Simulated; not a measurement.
Data:

Yb:
```yaml
crystal:
  lattice:
    - [-1.99346, 1.99346, 1.99346]
    - [1.99346, -1.99346, 1.99346]
    - [1.99346, 1.99346, -1.99346]
  atoms:
    - { symbol: Yb, position: [0.00000, 0.00000, 0.00000] }
```

This is the PBEsol-relaxed structure.

**Question.** All from plane-wave PAW PBEsol, unless another level is named. Estimate the Poisson's ratio of a polycrystal without texture (Hill average).

**Answer.** 0.20.

**Question.** Next, the elastic constants (relaxed ions, GPa)?

**Answer.** C11 = 32.7, C12 = 19.0, C44 = 31.7.

Space group Im-3m (bcc (W type)). The first step of the workflow began from a Materials Project structure, measured or hypothetical; the Crystallography Open Database copy checked does not list it. It is not the phase usual at ambient conditions (space group No. 225). The PBEsol relaxation kept the symmetry of its start; its stability against distortions is not shown here. No spin polarisation was allowed. The 4f shell is in the valence. No Hubbard U is applied. As this level gives no gap, shear constants depend on the k-mesh and smearing (Fermi–Dirac, 0.1 eV here). Scalar-relativistic: spin–orbit coupling is off unless named, which matters more the heavier the elements.

Potentials: the earlier of the program's two PAW sets. The files were generated under PBE; for other functionals the program regenerates the frozen cores, and for LDA and PBEsol the local potential too.
